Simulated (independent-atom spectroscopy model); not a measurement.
Angle-resolved photoemission from 1.2 nm InSb on Si

Simulated: angle-resolved photoelectron peak ratio of a uniform film on a substrate, with effective attenuation lengths from TPP-2M inelastic mean free paths (nominal band gaps) corrected for elastic scattering by the single-scattering albedo, Dirac-Hartree-Slater cross sections, magic-angle geometry in the dipole approximation. Angles are from the surface normal. Film InSb (5.67 g/cm³) on Si (2.33 g/cm³), photon energy 1253.6 eV, peaks Sb 3d5/2 (film) and Si 2s (substrate).

Attenuation lengths: 1.53 nm for the film peak in the film, 2.17 nm for the substrate peak in the film and 2.33 nm in the substrate.

The ratio is R = R∞·[1 − exp(−d/(L_f cos θ))]/exp(−d/(L_s cos θ)), with L_f and L_s the first two lengths and R∞ = 3.501 the ratio of the bulk signals, which holds the third.

```tsv
emission angle (°)	film/substrate ratio
0	3.30
10	3.37
20	3.57
30	3.95
40	4.62
45	5.13
50	5.83
55	6.84
```
